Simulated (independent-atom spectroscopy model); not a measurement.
## Ion backscattering of CsHoMnSe₃

Material: CsHoMnSe₃, density 5.172 g/cm³ (from a DFT-relaxed cell). Simulated ion backscattering from a thin film (Rutherford cross sections with L'Ecuyer screening, mean atomic weights, no energy loss or resonances); ideal resolution, and atoms about as light as the ion give no peak.

Conditions: 1 MeV ⁴He ions, scattering angle 165°.

```
energy (keV)  assignment  relative intensity  kinematic factor  cross section (b/sr)
         751          Mn                14.1            0.7505                  3.29
         819          Se                78.2            0.8192                  6.10
         888          Cs                67.8            0.8883                  15.9
         909          Ho               100.0            0.9090                  23.4
```
